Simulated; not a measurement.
## RaS (WC-type structure)

Computed with an electronic-structure code (plane waves, PAW, 600 eV cutoff): r²SCAN, scalar-relativistic, no spin polarisation, 6×6×6 k-mesh, Gaussian smearing of 0.05 eV. The datasets are the program's generated set soft_2.

```xyz
2
Lattice="4.4843 0.0000 0.0000 -2.2421 3.8835 0.0000 0.0000 0.0000 4.0950" Properties=species:S:1:pos:R:3 pbc="T T T"
Ra    0.0000    0.0000    0.0000
S     2.2421    1.2945    2.0475
```

This is a trial structure: the heavier alkaline earths' oxides and chalcogenides take the rock-salt structure.

Cell and atoms are those of this level's equilibrium.

Elastic constants come from the stress of slightly strained cells with relaxed atoms, in GPa, Voigt order xx, yy, zz, yz, xz, xy in the Cartesian frame of the vectors above.

```
58.4 31.8 16.7  0.0  0.0  0.0
31.8 58.4 16.7  0.0  0.0  0.0
16.7 16.7 99.7  0.0  0.0  0.0
 0.0  0.0  0.0 15.0  0.0  0.0
 0.0  0.0  0.0  0.0 15.0  0.0
 0.0  0.0  0.0  0.0  0.0 13.3
```

**Question.** Work out the Voigt, Reuss and Hill moduli.

**Answer.** Voigt: K = (C11 + C22 + C33 + 2(C12 + C13 + C23))/9 = 39 GPa, G = (C11 + C22 + C33 − C12 − C13 − C23 + 3(C44 + C55 + C66))/15 = 18.7 GPa. Reuss, from the compliances S = C⁻¹: K = 38 GPa, G = 16.1 GPa. Hill means: K = 38 GPa, G = 17.4 GPa.

**Question.** And Young's modulus, Poisson's ratio, Pugh's ratio and the anisotropy?

**Answer.** E = 9KG/(3K + G) = 45 GPa, ν = (3K − 2G)/(6K + 2G) = 0.30, K/G = 2.19 (over the 1.75 that Pugh's rule, made for metals, takes as the line between brittle and ductile), universal anisotropy index 5G_V/G_R + K_V/K_R − 6 = 0.85. The eigenvalues of C are 13.3, 15.0, 15.0, 27, 71, 119 GPa, all positive.

**Question.** What sound velocities and Debye temperature follow for a polycrystal?

**Answer.** With a density of 6.009 g/cm³ (mean mass 129.0 u, 35.66 Å³/atom), K = 38.2 and G = 17.39 GPa from the unrounded constants, v_l = √((K + 4G/3)/ρ) = 3200 m/s and v_t = √(G/ρ) = 1700 m/s. The mean [(1/v_l³ + 2/v_t³)/3]^(−1/3) is 1900 m/s, and θ_D = (ħ/k_B)(6π²/V)^(1/3) v_m ≈ 170 K, with V the volume an atom. This is the low-temperature, elastic estimate.

The equation of state, an independent route, gives B0 = 38 GPa; its match is the Reuss value, 38 GPa, which holds for uniform pressure.

For elements this heavy, spin–orbit coupling would shift levels and gaps; it isn't included here.

Wall time of the runs with 2 atoms in the input, where recorded: r2SCAN fixed-volume relaxation (5 runs), 28 to 40 s each; r2SCAN single point, 62 s; r2SCAN elastic-constant run, 4.4 min. They ran on 2 threads of Arm Neoverse N1. Launch command: `dft run input.yaml --threads 2 --pin off --max-ram 3072MiB --backend cpu --events-out ev --progress --plain --runs-dir out`. The times give a sense of scale, and aren't a controlled comparison. The hosts were shared with other jobs. The program was a development build.
